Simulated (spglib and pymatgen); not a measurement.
A powder of CuI is hexagonal.

Simulated powder pattern, Cu Kα, λ = 1.54184 Å (kinematic, ideal powder, no thermal factors, no anomalous dispersion; the 18 strongest lines at most, above 1 %, up to 2θ = 90°):

| 2θ (°) | I/Imax (%) |
|---|---|
| 24.22 | 100 |
| 25.49 | 60 |
| 27.42 | 99 |
| 35.45 | 38 |
| 42.61 | 87 |
| 46.14 | 92 |
| 49.61 | 14 |
| 50.31 | 55 |
| 51.42 | 17 |
| 56.59 | 9.5 |
| 64.60 | 33 |
| 67.42 | 11 |
| 68.92 | 14 |
| 72.33 | 21 |
| 78.00 | 14 |
| 80.51 | 34 |
| 83.65 | 12 |
| 87.74 | 13 |

Assign Miller indices and find the cell.

Centring P, a = 4.244 Å, b = 4.244 Å, c = 6.988 Å, α = 90.00°, β = 90.00°, γ = 120.00°. Lines: 24.22° (1 0 -1 0), 25.49° (0002), 27.42° (1 0 -1 1), 35.45° (1 0 -1 2), 42.61° (1 1 -2 0), 46.14° (1 0 -1 3), 49.61° (2 0 -2 0), 50.31° (1 1 -2 2), 51.42° (2 0 -2 1), 56.59° (2 0 -2 2), 64.60° (2 0 -2 3), 67.42° (2 1 -3 0), 68.92° (2 1 -3 1), 72.33° (1 0 -1 5), 78.00° (3 0 -3 0), 80.51° (2 1 -3 3), 83.65° (3 0 -3 2), 87.74° (2 0 -2 5). The structure behind the pattern has space group P6₃mc (No. 186); the lines alone need not fix it.

Structure: Materials Project mp-569346, relaxed with DFT. Worked out with spglib and pymatgen to 0.01 Å.
